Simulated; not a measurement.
Ca3SnO: computed property card

Ca₃SnO:
```cif
data_Ca3OSn
_chemical_formula_sum 'Ca3 Sn1 O1'
_space_group_name_H-M_alt 'P 1'
_space_group_IT_number 1
_cell_length_a 4.77455
_cell_length_b 4.77455
_cell_length_c 4.77455
_cell_angle_alpha 90.000
_cell_angle_beta 90.000
_cell_angle_gamma 90.000
loop_
_space_group_symop_operation_xyz
  'x, y, z'
loop_
_atom_site_label
_atom_site_type_symbol
_atom_site_fract_x
_atom_site_fract_y
_atom_site_fract_z
_atom_site_occupancy
Ca1 Ca 0.00000 0.50000 0.50000 1
Ca2 Ca 0.50000 0.00000 0.50000 1
Ca3 Ca 0.50000 0.50000 0.00000 1
Sn1 Sn 0.00000 0.00000 0.00000 1
O1 O 0.50000 0.50000 0.50000 1
```

Space group Pm-3m (No. 221), anti-perovskite; conventional cell a = 4.775 Å, b = 4.775 Å, c = 4.775 Å, α = 90.00°, β = 90.00°, γ = 90.00°.

Method: DFT-PBEsol with PAW potentials. The cell and atoms are relaxed at this level. Other levels are named where they apply.

**Cell and energy**

```yaml
volume_per_atom: 21.77 Å³
density: 3.89 g/cm³
Formation energy from the elements (no fitted shifts): -1.69 eV/atom
```

**Electronic structure**

```yaml
electronic_character: no gap, with almost no states at the Fermi level (zero-gap or semimetallic)
Density of states at the Fermi level: 0.01 states/eV per atom (mean over ±0.08 eV)
HSE06 gap on the PBEsol cell: 0.35 eV (a hybrid on a coarse mesh can open a false gap in a semimetal)
Gap with spin–orbit coupling: at most about 0.05 eV (smallest on the sampled mesh and path; the bands may come closer between these k-points)
```

**Mechanics**

```yaml
Bulk modulus (Birch–Murnaghan fit): 59.8 GPa
Pressure derivative B′: 4.3
Elastic constants (relaxed ions, GPa): C11 = 118, C12 = 30.5, C44 = 54.5
mechanical_stability: stable (all eigenvalues of C positive)
hill_bulk_and_shear_moduli: 59.8 and 50.0 GPa
Young's modulus: 117 GPa
Poisson's ratio: 0.17
debye_temperature_from_the_elastic_constants: 421 K
```

**Charges**

```yaml
bader_charges: Ca +1.28, Sn -2.32, O -1.51 e
```

The workflow started from an entry of the Crystallography Open Database (COD). Its standing as an ambient phase is unchecked. The PBEsol relaxation kept the symmetry of its start; whether a distortion lowers the energy is not shown. As this level gives no gap, shear constants depend on the k-mesh and smearing (Fermi–Dirac, 0.1 eV here). The references are the lowest solids computed at this level, not always the standard phases (solids in place of the gases). Scalar-relativistic: spin–orbit coupling is off unless named, which matters more the heavier the elements.

Potentials: the later of the program's two PAW sets.
